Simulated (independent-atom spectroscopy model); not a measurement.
Calculated for a thin film: kinematic factor at the mean atomic weight, Rutherford cross section in the laboratory frame with L'Ecuyer screening, area = atoms × cross section. Energy loss, isotope splitting and nuclear resonances are left out, resolution is ideal, and atoms about as light as the ion give no peak. Conditions: 2 MeV ⁴He ions, scattering angle 150°.

**Question.** Which composition gives this spectrum?

```csv
energy (keV),relative intensity
1037,1.9
1756,77.4
1854,100.0
```

In this model the signal per atom, relative to the largest, is 0.0187 for the peak at 1037, 0.387 for the peak at 1756, 1.00 for the peak at 1854.

A. Na₂In₂Au₃
B. Na₃In₂Au
C. NaIn₂Au
D. Na₂In₂Au

**Answer.** C. Assignments: 1037 Na, 1756 In, 1854 Au. Intensity over signal per atom gives Na 1.9/0.0187 ≈ 100, In 77.4/0.387 ≈ 200, Au 100.0/1.00 ≈ 100, in the ratio 1 : 2 : 1.
